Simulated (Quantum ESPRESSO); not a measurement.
Field gradients of CaSnF6 from a PBE PAW density (pw.x of a modified build of Quantum ESPRESSO, JTH datasets) with the all-electron reconstruction of Petrilli and co-workers. The input of pw.x:

```
&CONTROL
  calculation = 'scf'
  prefix = 'x'
  pseudo_dir = './pseudo'
  outdir = './out'
  tprnfor = .true.
/
&SYSTEM
  ibrav = 0
  nat = 8
  ntyp = 3
  ecutwfc = 45
  ecutrho = 180
  occupations = 'fixed'
  nbnd = 37
/
&ELECTRONS
  conv_thr = 1e-11
/
ATOMIC_SPECIES
Ca 40.078 Ca.GGA_PBE-JTH.UPF
Sn 118.710 Sn.GGA_PBE-JTH.UPF
F 18.998 F.GGA_PBE-JTH.UPF
CELL_PARAMETERS angstrom
    2.899110066132     1.673801916002     4.883070000000
   -2.899110013226     1.673802007636     4.883070000000
   -0.000000052905    -3.347603923638     4.883070000000
ATOMIC_POSITIONS crystal
Ca     0.000000000000     0.000000000000     0.000000000000
Sn     0.500000000000     0.500000000000     0.500000000000
F      0.195370000000     0.732340000000     0.338690000000
F      0.804630000000     0.267660000000     0.661310000000
F      0.338690000000     0.195370000000     0.732340000000
F      0.661310000000     0.804630000000     0.267660000000
F      0.732340000000     0.338690000000     0.195370000000
F      0.267660000000     0.661310000000     0.804630000000
K_POINTS automatic
5 5 5 0 0 0
```
Geometry: a computed entry of the Materials Project; it was not checked against measured cells. It is CaSnF6 in R-3; whether this form has been observed was not checked. Stability against distortions was not tested. Forces on the atoms reach 0.19 eV/Å at this level.

Vzz is the sum of three terms, each taken along its main axis: the smooth valence density, the ions (nucleus and frozen core) with the augmentation charges of all other spheres, and the all-electron minus smooth density in the atom's own sphere. The split hangs on the datasets.  Cores are frozen. Against all-electron runs on small test molecules, this scheme's |Vzz| missed by −6 to +4 % (−29 % in KF) on F.

```tsv
site	smooth valence density	ions and other spheres	own sphere	Vzz (a.u.)
F (atoms 3, 4, 5, 6, 7, 8)	-0.321	0.557	___	___
```

Problem. Some entries are withheld; supply them.

Solution. 
- F (atoms 3, 4, 5, 6, 7, 8), own sphere: 1.065
- F (atoms 3, 4, 5, 6, 7, 8), Vzz (a.u.): 1.301
